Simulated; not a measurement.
A model phase of Mn is cubic.

Simulated powder pattern, Cu Kα, λ = 1.54184 Å (kinematic, ideal powder, no thermal factors, no anomalous dispersion; the 18 strongest lines at most, above 1 %, up to 2θ = 90°):

| 2θ (°) | I/Imax (%) |
|---|---|
| 31.29 | 100 |
| 52.25 | 64 |
| 62.18 | 36 |
| 77.04 | 8.9 |
| 85.48 | 13 |

Question: Assign Miller indices and find the cell.

Answer: With 1/d² = (h² + k² + l²)/a², the values of sin²θ stand in the ratios 3 : 8 : 11 : 16 : 19. Centring F, a = b = c = 4.952 Å, α = β = γ = 90.00°. Lines: 31.29° (111), 52.25° (220), 62.18° (311), 77.04° (400), 85.48° (331). The structure behind the pattern has space group Fd-3m, origin choice 1 (No. 227); the lines alone need not fix it.

The structure was relaxed: PBE, not spin-polarised, no dispersion term. The cell is a decorated prototype, which may or may not be a known phase. (spglib and pymatgen; tolerance 0.01 Å.)
